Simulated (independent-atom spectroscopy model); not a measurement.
**TiPO₄: neutron scattering length density**

Material: TiPO₄, density 3.567 g/cm³ (from a cell in the Crystallography Open Database). Computed from tabulated neutron scattering lengths and cross sections; absorption goes as the wavelength, and magnetic scattering is left out.

Input settings:

```yaml
task: "neutron"
elements: ["Ti", "P", "O"]
counts: [1, 1, 4]
density: 3.567   # g/cm^3
wavelength: 6.0   # A
hydrogen: "none present"
```

Wavelength 6 Å.

* Scattering length density: 3.76 × 10⁻⁶ Å⁻²
* Critical q: 0.0137 Å⁻¹
* Absorption coefficient: 0.314 cm⁻¹
* Incoherent coefficient: 0.0432 cm⁻¹
* N × coherent cross section (no crystal structure): 0.327 cm⁻¹
* 1/e length, absorption and incoherent: 28.0 mm
* X-ray scattering length density at Cu Kα (rₑNΣf₁, Henke): 29.6 × 10⁻⁶ Å⁻²
